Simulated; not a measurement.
TiPbO3:
```yaml
crystal:
  lattice:
    - [3.96655, 0.00000, 0.00000]
    - [0.00000, 3.96655, 0.00000]
    - [0.00000, 0.00000, 3.96655]
  atoms:
    - { symbol: Pb, position: [0.00000, 0.00000, 0.00000] }
    - { symbol: Ti, position: [0.50000, 0.50000, 0.50000] }
    - { symbol: O, position: [0.00000, 0.50000, 0.50000] }
    - { symbol: O, position: [0.50000, 0.50000, 0.00000] }
    - { symbol: O, position: [0.50000, 0.00000, 0.50000] }
```

Cartesian axes are those of the cell as given.

**Question.** Give the high-frequency dielectric tensor and the Born effective charge tensors of the independent atoms from DFPT, plane-wave PAW PBE.

**Answer.** 
ε∞:
```
8.50  0.00  0.00
0.00  8.50  0.00
0.00  0.00  8.50
```
Z* of atom 1 (Pb), rows: field, columns: displacement, in e:
```
3.86  0.00  0.00
0.00  3.86  0.00
0.00  0.00  3.86
```
Z* of atom 2 (Ti), rows: field, columns: displacement, in e:
```
7.27  0.00  0.00
0.00  7.27  0.00
0.00  0.00  7.27
```
Z* of atom 3 (O), rows: field, columns: displacement, in e:
```
-5.99   0.00   0.00
 0.00  -2.57   0.00
 0.00   0.00  -2.57
```

Static charges for comparison (Bader): Pb1 +1.39, Ti2 +2.25, O3 -1.21 e. Born charges measure polarisation by displacement and can exceed these by far.

Space group Pm-3m (cubic perovskite). This is a known high-temperature phase of the composition, computed here at zero pressure and temperature. The cell was relaxed with PBE under the symmetry of its start. At this level the phase is dynamically unstable (imaginary phonons). The run is not spin-polarised. Scalar-relativistic: spin–orbit coupling is off unless named, which matters more the heavier the elements.

Potentials: the later of the program's two PAW sets.
